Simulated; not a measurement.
An input (plane waves, PAW) for ThN₂ (fluorite structure) that has something wrong with it:

```yaml
crystal:
  lattice:
    - [0.0, 2.808472261, 2.808472261]
    - [2.808472261, 0.0, 2.808472261]
    - [2.808472261, 2.808472261, 0.0]
  atoms:
    - { symbol: Th, position: [0.0, 0.0, 0.0] }
    - { symbol: "N", position: [0.25, 0.25, 0.25] }
    - { symbol: "N", position: [0.75, 0.75, 0.75] }
basis:
  ecutwfc: 420
  ecutrho_ratio: 4
kpoints:
  mp_grid: { grid: [10, 10, 10], kspacing: 0.3 }
hamiltonian:
  xc: pbesol
scf:
  occupations: { method: gaussian, width: 0.05 }
  max_iter: 50
output:
  forces: true
  stress: true
```

Launched as:
```sh
dft run input.yaml --threads 4 --pin off --max-ram 4096MiB --backend cpu --events-out ev --progress --plain --runs-dir out
```

Q: What is wrong with it?

A: Both a mesh and a spacing. Against the sound input: kpoints.mp_grid.kspacing: 0.3 (the cap on iterations is only a precaution).

What the program printed:

```
Error: invalid value for `kpoints.mp_grid.kspacing`: mutually exclusive with `grid` — set one or the other
```

The input was refused before any iteration. Run time: 0.13 s on 4 threads of Arm Neoverse V2, on a shared host, peak memory 0.085 GiB. The run before the change (PBEsol, 420 eV, 10×10×10 mesh) gave:

| run | P (GPa) | gap on the mesh (eV) | cell moment (μB) | largest force component (eV/Å) |
| --- | --- | --- | --- | --- |
| sound | 0.0 | metal | – | 0.000 |

This is a trial structure made by placing the elements on a prototype's sites, so it needn't be the stable form.
